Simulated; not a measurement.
Input and command of a calculation (plane waves; scalar-relativistic PAW potentials unless the input names others):

```yaml
crystal:
  lattice:
    - [1.7209694341, 0.993602166, 5.1779692754]
    - [-1.7209694341, 0.993602166, 5.1779692754]
    - [0.0, -1.9872043321, 5.1779692754]
  atoms:
    - { symbol: Nb, position: [0.7570347522, 0.7570347522, 0.7570347522] }
    - { symbol: Nb, position: [0.2429652478, 0.2429652478, 0.2429652478] }
    - { symbol: P, position: [0.0, 0.0, 0.0] }
basis:
  ecutwfc: 420
kpoints:
  mp_grid: { grid: [18, 18, 18] }
hamiltonian:
  xc: pbe
scf:
  occupations: { method: fermi_dirac, width: 0.3 }
  n_extra_bands: 0
  max_iter: 50
output:
  forces: true
  eigenvalues: true
  stress: true
```

```bash
dft run input.yaml --threads 1 --pin off --max-ram 2560MiB --backend cpu --events-out ev --progress --plain --runs-dir out
```

Task: What will the program do with this input?

Result: The program refuses it, because of too few bands (scf.n_extra_bands: not typed → 0). Also changed, but not at fault: scf.occupations: {"method": "gaussian", "width": 0.1} → {"method": "fermi_dirac", "width": 0.3}. With the sound run's settings it is accepted.

Abridged log:
```
Error: inconsistent input (scf.n_extra_bands, scf.occupations.method): n_bands = 16 leaves no empty band above the 16 bands per channel that the deck's 31 electrons occupy, and the occupations search for the Fermi level (a smearing at a finite width, or tetrahedra): a level found among occupied bands alone can fill a metal as an insulator; raise scf.n_extra_bands until at least 17 bands are solved (omitted, it auto-derives to 23) (see scf.n_extra_bands in the input reference)
```